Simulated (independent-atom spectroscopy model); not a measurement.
# Angle-resolved photoemission from 0.61 nm Rh on Al₂O₃

Simulated: angle-resolved photoelectron peak ratio of a uniform film on a substrate, with effective attenuation lengths from TPP-2M inelastic mean free paths (nominal band gaps) corrected for elastic scattering by the single-scattering albedo, Dirac-Hartree-Slater cross sections, magic-angle geometry in the dipole approximation. Angles are from the surface normal. Film Rh (11.53 g/cm³) on Al₂O₃ (3.95 g/cm³), photon energy 1486.7 eV, peaks Rh 3d5/2 (film) and O 1s (substrate).

Attenuation lengths: 1.26 nm for the film peak in the film, 1.05 nm for the substrate peak in the film and 2.06 nm in the substrate.

The ratio is R = R∞·[1 − exp(−d/(L_f cos θ))]/exp(−d/(L_s cos θ)), with L_f and L_s the first two lengths and R∞ = 1.661 the ratio of the bulk signals, which holds the third.

| emission angle (°) | film/substrate ratio |
| --- | --- |
| 0 | 1.14 |
| 10 | 1.16 |
| 20 | 1.24 |
| 30 | 1.39 |
| 40 | 1.66 |
| 45 | 1.87 |
| 50 | 2.17 |
| 55 | 2.60 |
